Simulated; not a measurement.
WC:
```cif
data_CW
_chemical_formula_sum 'W1 C1'
_space_group_name_H-M_alt 'P 1'
_space_group_IT_number 1
_cell_length_a 3.07281
_cell_length_b 3.07281
_cell_length_c 3.07281
_cell_angle_alpha 60.000
_cell_angle_beta 60.000
_cell_angle_gamma 60.000
loop_
_space_group_symop_operation_xyz
  'x, y, z'
loop_
_atom_site_label
_atom_site_type_symbol
_atom_site_fract_x
_atom_site_fract_y
_atom_site_fract_z
_atom_site_occupancy
W1 W 0.00000 0.00000 0.00000 1
C1 C 0.50000 0.50000 0.50000 1
```

Relaxed with PBEsol.

Task: Decompose the optical modes at the zone centre into irreducible representations, and say which are infrared and Raman allowed.

Result: Point group m-3m: Γ_opt = T1u. Infrared: T1u. Raman: none.

Task: Assign frequencies (DFPT, DFT-PBEsol with PAW potentials).

Result: T1u 416 cm⁻¹.

Space group Fm-3m (rock salt). The first step of the workflow began from a Materials Project structure, measured or hypothetical; the Crystallography Open Database copy checked does not list it. It is not the phase usual at ambient conditions (space group No. 187). Symmetry was held in the PBEsol relaxation; whether a distortion lowers the energy is not shown. The run is not spin-polarised. Its formation energy is positive at this level, so the cell may be metastable or incomplete. As this level gives no gap, phonon frequencies hold no LO–TO term and depend on the k-mesh and smearing (Fermi–Dirac, 0.1 eV here). Scalar-relativistic: spin–orbit coupling is off unless named, which matters more the heavier the elements.

Potentials: the earlier of the program's two PAW sets. The files were generated under PBE; for other functionals the program regenerates the frozen cores, and for LDA and PBEsol the local potential too.
